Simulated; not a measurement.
Input file of a DFT run on AcS with the program:

```yaml
crystal:
  lattice:
    - [0.0, 6.7638533666, 6.7638533666]
    - [6.7638533666, 0.0, 6.7638533666]
    - [6.7638533666, 6.7638533666, 0.0]
  atoms:
    - { symbol: Ac, position: [-0.0008628076, 0.0035051304, 0.008910137] }
    - { symbol: S, position: [0.1092264484, 0.1522709394, 0.1089474847] }
    - { symbol: Ac, position: [-0.0101737668, 0.0473913284, 0.4590238054] }
    - { symbol: S, position: [0.1190793058, 0.1324251117, 0.6426154736] }
    - { symbol: Ac, position: [0.0075594818, 0.5036717581, -0.0191036228] }
    - { symbol: S, position: [0.1263673793, 0.6644671963, 0.1102479081] }
    - { symbol: Ac, position: [-0.0200656009, 0.5408530741, 0.4910923575] }
    - { symbol: S, position: [0.0953570149, 0.6010862287, 0.6502279296] }
    - { symbol: Ac, position: [0.5187105005, 0.0009523953, 0.0107502132] }
    - { symbol: S, position: [0.6221438595, 0.139354483, 0.0971347358] }
    - { symbol: Ac, position: [0.5036529076, -0.0248980021, 0.4820562758] }
    - { symbol: S, position: [0.6432284051, 0.1266165705, 0.6280555114] }
    - { symbol: Ac, position: [0.517773456, 0.5072441463, -0.0296465885] }
    - { symbol: S, position: [0.6106443062, 0.5996577401, 0.1379047186] }
    - { symbol: Ac, position: [0.4646912107, 0.5371514023, 0.5204506615] }
    - { symbol: S, position: [0.6142159786, 0.6738467656, 0.6189770032] }
basis:
  ecutwfc: 600
  ecutrho_ratio: 5
kpoints:
  mp_grid: { grid: [3, 3, 3] }
hamiltonian:
  xc: pbe
scf:
  occupations: { method: gaussian, width: 0.05 }
output:
  forces: true
  stress: true
  eigenvalues: true
relax:
  f_tol: 0.02
  max_steps: 80
  cell: { stress_tol: 0.2, fix: [volume] }
```

The structure was built from a prototype; whether the compound forms in it isn't claimed.

Task: What will the run give?

Result: Energy lowered by 221.0 meV/atom, pressure 0.0 GPa, gap on the mesh zero (metallic) (PBE, scalar-relativistic).

The output:

```
Pseudopotentials: kind: paw
Pseudopotential: Ac, paw, valence charge 21, recommended cutoff 590 eV (normal), Ac.paw
Pseudopotential: S, paw, valence charge 6, recommended cutoff 420 eV (normal), S.paw
Crystal: 16 atoms, lattice volume = 618.889 Å³
Basis set: ecut = 600 eV, 20539 PW (Γ), exchange–correlation on 180×180×180 points (8 copies of the dense FFT grid, shifted against one another)
Bands: 130, of which v1, the nominal top of the filled ones, is band 108 counted from 1 (107 counted from 0)
Symmetry: 1 space group operations
Space group: P1 (ITA 1), of the structure as read, at distance tolerance 8.5e-5 Å
k-points: 14 of 27 (time reversal used)
Initial density: superposition of atomic densities (chi_scale 0.1, normalization cell, long waves kept (reshape's long-wave potential 0.04 eV rms))
Initial wavefunctions: pseudopotential atomic-orbital guess
Functional: x = pbe(κ = 0.804, μ = 0.21951), c = pbe(β = 0.06672)
```

SCF trace (energy estimate counted from the last row; the run made several SCF loops, for ionic steps, more bands or searches for a lower state, numbered loop.iteration):
```
iteration  ΔE (eV)  density residual (eV)
      1.1    3.481                 8.61e0
      1.2    2.061                 6.00e0
      1.3    3.507                6.61e-1
      1.4    3.531                2.87e-1
      1.5    3.539                6.65e-2
      1.6    3.535                2.85e-2
      1.7    3.537                1.84e-3
      1.8    3.536                2.05e-4
      1.9    3.536                5.29e-5
     1.10    3.536                1.02e-5
     1.11    3.536                1.55e-6
     1.12    3.536                3.25e-7
     1.13    3.536                5.75e-8
        …        …                      …
      6.7    0.000                1.95e-7
      6.8    0.000                1.27e-7
      6.9    0.000                4.64e-9
     6.10    0.000               2.33e-10
```

```
SCF converged after 10 iterations
Free energy (F): -135518.073718 eV
E sigma→0 (E₀):  -135518.061129 eV
Entropy (-TS):   -0.025179 eV (-1.574 meV/atom)
Fermi energy:    9.288565 eV
--- Forces (eV/Å), atoms counted from 1 ---
  atom   1  Ac     0.00068496    -0.00014857    -0.00079039
  atom   2  S     -0.00010585     0.00079121    -0.00050055
  atom   3  Ac    -0.00158459     0.00286225    -0.00184056
  atom   4  S     -0.00163190     0.00001472    -0.00169859
  atom   5  Ac    -0.00204120    -0.00027344    -0.00153292
  atom   6  S     -0.00001611    -0.00152766    -0.00149171
  atom   7  Ac    -0.00145326     0.00126770    -0.00099744
  atom   8  S     -0.00041125    -0.00215499     0.00039993
  atom   9  Ac    -0.00006536     0.00090321     0.00083971
  atom  10  S      0.00212535    -0.00192357     0.00132771
  atom  11  Ac     0.00085588     0.00128201     0.00072219
  atom  12  S     -0.00026473    -0.00049759     0.00155414
  atom  13  Ac     0.00276502    -0.00255200     0.00201269
  atom  14  S     -0.00058653     0.00062121    -0.00004550
  atom  15  Ac     0.00064555     0.00228543     0.00003852
  atom  16  S      0.00108325    -0.00095110     0.00200173
--- Stress (GPa, compression-positive) ---
        0.047751      -0.004657       0.007566
       -0.004657       0.036539      -0.001329
        0.007566      -0.001329       0.038245
  P = ⅓ Tr σ = 0.0408 GPa (0.408 kbar)
--- Relaxed structure (5 steps of the walk, 5 accepted, 1 SCFs on fresh bases) ---
  F+E_penalty+E_count = -135518.07371815 eV   max|allowed force component| = 2.862e-3 eV/Å   (the final SCF, on the basis selected at the relaxed cell)
  cell:  # Å, volume = 618.8887 Å³
    - [-0.00183, 6.76691, 6.76594]
    - [6.75594, 0.00263, 6.76149]
    - [6.76190, 6.76841, -0.00333]
  atoms:
    - { symbol: Ac, position: [-0.00463, 0.01293, -0.00543] }
    - { symbol: S, position: [0.11997, 0.13809, 0.11982] }
    - { symbol: Ac, position: [-0.00516, 0.01345, 0.49462] }
    - { symbol: S, position: [0.12007, 0.13815, 0.61979] }
    - { symbol: Ac, position: [-0.00500, 0.51335, -0.00512] }
    - { symbol: S, position: [0.12060, 0.63771, 0.11994] }
    - { symbol: Ac, position: [-0.00507, 0.51342, 0.49474] }
    - { symbol: S, position: [0.12000, 0.63806, 0.62010] }
    - { symbol: Ac, position: [0.49485, 0.01293, -0.00525] }
    - { symbol: S, position: [0.62050, 0.13697, 0.12008] }
    - { symbol: Ac, position: [0.49499, 0.01265, 0.49484] }
    - { symbol: S, position: [0.61993, 0.13766, 0.61999] }
    - { symbol: Ac, position: [0.49550, 0.51215, -0.00506] }
    - { symbol: S, position: [0.62009, 0.63773, 0.11982] }
    - { symbol: Ac, position: [0.49490, 0.51296, 0.49461] }
    - { symbol: S, position: [0.62001, 0.63738, 0.62015] }
```

Total energies depend on the potentials used, so only differences within one code and one set of settings carry meaning.

These numbers lack spin–orbit coupling. The k-mesh is coarse, so small energy differences aren't converged.

Run time: a run of the PBE fixed-volume relaxation behind this (16 atoms in its input) took 19 min (wall time) on 2 threads of Arm Neoverse V2, with a peak memory of 2.8 GiB. The command was `dft run input.yaml --threads 2 --pin off --max-ram 3072MiB --backend cpu --events-out ev --progress --plain --runs-dir out`. The host was shared, so the time is rough. The program was a development build.
